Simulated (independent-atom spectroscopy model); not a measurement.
LuSeO₃F: neutron scattering length density

Material: LuSeO₃F, density 5.506 g/cm³ (from a DFT-relaxed cell). Calculated from tabulated bound coherent scattering lengths (real part) and cross sections, with absorption scaled as 1/v; nuclear scattering only. The compound holds a resonant absorber, so the scattering length and the 1/v rule are uncertain.

Input settings:

```yaml
task: "neutron"
elements: ["Lu", "Se", "O", "F"]
counts: [1, 1, 3, 1]
density: 5.506   # g/cm^3
wavelength: 1.54   # A
hydrogen: "none present"
```

Wavelength 1.54 Å.

| Quantity | Value |
| --- | --- |
| Scattering length density | 3.95 × 10⁻⁶ Å⁻² |
| Critical q | 0.0141 Å⁻¹ |
| Absorption coefficient | 0.758 cm⁻¹ |
| Incoherent coefficient | 0.0105 cm⁻¹ |
| N × coherent cross section (no crystal structure) | 0.323 cm⁻¹ |
| 1/e length, absorption and incoherent | 13.0 mm |
| X-ray scattering length density at Cu Kα (rₑNΣf₁, Henke) | 38.0 × 10⁻⁶ Å⁻² |
